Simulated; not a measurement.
Sr₃SbN (anti-perovskite, Pm-3m), the unnamed program at the PBEsol level (PAW), all energies at zero smearing, with the estimated change up to a 700 eV cutoff added, with one set of potentials and settings (totals compare only within such a set). Cell of 5 atoms (3 Sr, 1 Sb, 1 N): -17268.186 eV.

| element | reference phase | E (eV/atom) |
|---|---|---|
| Sr | Fm-3m, 1 atoms in the cell | -3492.2134 |
| Sb | R-3m, 2 atoms in the cell | -6408.0873 |
| N | P2_13, 8 atoms in the cell | -378.4882 |

Formation energy per atom, worked out: (-17268.186 − 3×(-3492.2134) − 1×(-6408.0873) − 1×(-378.4882))/5 = -0.994 eV/atom (-96 kJ per mol of atoms), at 0 K, without zero-point energy or fitted corrections.

The first step of the workflow began from a Materials Project structure, measured or hypothetical; the Crystallography Open Database copy checked does not list it. Whether it is the stable phase at ambient conditions was not checked. Symmetry was held in the PBEsol relaxation; its stability against distortions is not shown here. The references are the lowest solids computed at this level, not always the standard phases (solids in place of the gases). Spin–orbit coupling is left out wherever it is not named.

Potentials: the later of the program's two PAW sets.
